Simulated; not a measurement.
B$_{6}$P:
```yaml
crystal:
  lattice:
    - [2.98484, 1.72330, 3.92948]
    - [-2.98484, 1.72330, 3.92948]
    - [0.00000, -3.44660, 3.92948]
  atoms:
    - { symbol: B, position: [0.18383, 0.71754, 0.18383] }
    - { symbol: B, position: [0.81617, 0.28246, 0.81617] }
    - { symbol: B, position: [0.18383, 0.18383, 0.71754] }
    - { symbol: B, position: [0.81617, 0.81617, 0.28246] }
    - { symbol: B, position: [0.71754, 0.18383, 0.18383] }
    - { symbol: B, position: [0.28246, 0.81617, 0.81617] }
    - { symbol: B, position: [0.01324, 0.32623, 0.01324] }
    - { symbol: B, position: [0.98676, 0.67377, 0.98676] }
    - { symbol: B, position: [0.01324, 0.01324, 0.32623] }
    - { symbol: B, position: [0.98676, 0.98676, 0.67377] }
    - { symbol: B, position: [0.32623, 0.01324, 0.01324] }
    - { symbol: B, position: [0.67377, 0.98676, 0.98676] }
    - { symbol: P, position: [0.40505, 0.40505, 0.40505] }
    - { symbol: P, position: [0.59495, 0.59495, 0.59495] }
```

Tensor components refer to the Cartesian frame of this cell.

Task: Give the high-frequency dielectric tensor and the Born effective charge tensors of the independent atoms from DFPT, DFT-PBEsol with PAW potentials.

Result: 
ε∞:
```
7.61  0.00  0.00
0.00  7.61  0.00
0.00  0.00  7.62
```
Z* of atom 1 (B), rows: field, columns: displacement, in e:
```
 0.04  -0.32   0.12
-0.32  -0.33  -0.07
 0.27  -0.16  -0.38
```
Z* of atom 7 (B), rows: field, columns: displacement, in e:
```
-0.06  -0.14  -0.19
-0.14  -0.22   0.11
-0.32   0.18  -0.01
```
Z* of atom 13 (P), rows: field, columns: displacement, in e:
```
0.86  0.00  0.00
0.00  0.86  0.00
0.00  0.00  1.16
```

Space group R-3m. The first step of the workflow began from a Materials Project structure, measured or hypothetical; the Crystallography Open Database copy checked does not list it. Its standing as an ambient phase is unchecked. Symmetry was held in the PBEsol relaxation; its stability against distortions is not shown here.

Potentials: the later of the program's two PAW sets.
